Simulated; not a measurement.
Which starts lead to the lowest Sm₃Ta cell?

Theory: DFT PBE, scalar-relativistic, plane waves, PAW, and for the lanthanide a 4f-in-core norm-conserving potential. The screen uses 690 eV, coarse Γ-centred meshes (up to 0.6 Å⁻¹ on the start cell), Gaussian smearing of 0.2 eV, tolerances of 0.08 eV/Å and 0.8 GPa and 16 steps at most, with the symmetry of each start kept. No spin polarisation. Energies are free energies per atom, good to about 0.1 eV/atom between metallic cells, end volumes are rough, and groups of ends are read at 0.1 Å.

The candidates are structure types from databases with the species swapped and random cells on Wyckoff sites, with guessed sizes.

| # | made from | sites | V start (Å³/atom) |
| --- | --- | --- | --- |
| 1 | random sites (P6/mmm) | Sm 3g; Ta 1b | 30.5 |
| 2 | KSn3 cell (P6_3/mmc) | Sm 6h; Ta 2d | 27.7 |
| 3 | TlIn3 cell (P4/mmm) | Sm 2h, 1b; Ta 1a | 25.0 |
| 4 | random sites (P4/mmm) | Sm 4j, 1b, 1c; Ta 2e | 24.7 |
| 5 | random sites (Pm-3m) | Sm 3d; Ta 1b | 27.2 |
| 6 | random sites (P6_3/mmc) | Sm 6g; Ta 2c | 30.4 |
| 7 | random sites (Fm-3m) | Sm 8c, 4a; Ta 4b | 24.1 |
| 8 | random sites (P4/mmm) | Sm 2e, 1a; Ta 1b | 28.1 |
| 9 | random sites (Pm-3m) | Sm 3d; Ta 1a | 30.0 |
| 10 | ZrCd3 cell (P4/mmm) | Sm 2e, 1c; Ta 1a | 23.5 |
| 11 | random sites (P6/mmm) | Sm 3g; Ta 1a | 25.5 |
| 12 | Mn3Ge cell (Fm-3m) | Sm 8c, 4b; Ta 4a | 20.5 |
| 13 | random sites (Im-3m) | Sm 6b; Ta 2a | 25.4 |
| 14 | BBr3 cell (P6_3/m) | Sm 6h; Ta 2c | 29.6 |
| 15 | SrPb3 cell (Pm-3m) | Sm 3c; Ta 1a | 25.3 |
| 16 | random sites (Fm-3m) | Sm 24e; Ta 4b, 4a | 30.2 |
| 17 | Co3Mo cell (P6_3/mmc) | Sm 6h; Ta 2c | 23.6 |
| 18 | ZrI3 cell (P6_3/mcm) | Sm 6g; Ta 2b | 24.5 |
| 19 | Nb3Pt cell (Pm-3n) | Sm 6c; Ta 2a | 27.0 |
| 20 | random sites (P6/mmm) | Sm 3f; Ta 1b | 26.2 |
| 21 | TiF3 cell (R-3c) | Sm 18e; Ta 6b | 29.5 |

Problem. Which candidates end lowest after the short relaxation, and how do the others rank?

Solution. The lowest end has space group P4/mmm (No. 123) and 28.9 Å³/atom; only candidate 3 reaches it. The lowest start before relaxing, candidate 5, ends close behind. 3 other ends lie within 0.1 eV/atom of it, so the top isn't resolved yet.

| # | E start (eV/atom) | E end (eV/atom) | end group | V end (Å³/atom) | finished | same end as |
| --- | --- | --- | --- | --- | --- | --- |
| 3 | 0.34 | 0.00 | P4/mmm | 28.9 | yes | - |
| 2 | 1.04 | 0.03 | P6_3/mmc | 28.4 | yes | - |
| 14 | 6.81 | 0.03 | P6_3/mmc | 28.3 | yes | 2 |
| 17 | 0.28 | 0.03 | P6_3/mmc | 28.3 | yes | 2 |
| 18 | 1.29 | 0.04 | P6_3/mcm | 29.5 | yes | - |
| 10 | 0.25 | 0.08 | Pm-3m | 28.0 | yes | - |
| 5 | 0.09 | 0.08 | Pm-3m | 28.0 | yes | 10 |
| 15 | 0.14 | 0.08 | Pm-3m | 28.1 | yes | 10 |
| 12 | 0.61 | 0.15 | Fm-3m | 27.5 | yes | - |
| 7 | 0.23 | 0.15 | Fm-3m | 27.8 | yes | 12 |
| 19 | 0.27 | 0.26 | Pm-3n | 28.3 | yes | - |
| 20 | 0.95 | 0.26 | P6/mmm | 27.5 | yes | - |
| 11 | 0.84 | 0.26 | P6/mmm | 27.3 | yes | 20 |
| 4 | 1.17 | 0.29 | P4/mmm | 26.8 | yes | - |
| 21 | 1.40 | 0.38 | R-3c | 33.5 | yes | - |
| 1 | 1.22 | 0.42 | P6/mmm | 28.5 | yes | - |
| 9 | 1.63 | 0.67 | Pm-3m | 45.0 | yes | - |
| 8 | 2.02 | 0.67 | Pm-3m | 44.9 | yes | 9 |
| 16 | 1.64 | 0.67 | Pm-3m | 44.2 | yes | 9 |
| 13 | 0.89 | 0.78 | Im-3m | 29.3 | yes | - |
| 6 | 1.68 | 0.81 | P6_3/mmc | 46.1 | yes | - |

Energies count from the lowest end; groups are read at 0.1 Å. Ends are matched loosely, so a merged end can be a slightly distorted copy, and ends listed apart can be strained forms of one structure.

Spin–orbit coupling, which can matter for Ta, is left out. The runs shown took about 16 CPU minutes on Intel(R) Xeon(R) 6975P-C (Granite Rapids), a shared host. Some structure types and database cells were kept out of the candidates from the start, so a known form may be missing.

The lanthanide is trivalent by construction, without f bands, f moments or other valences.
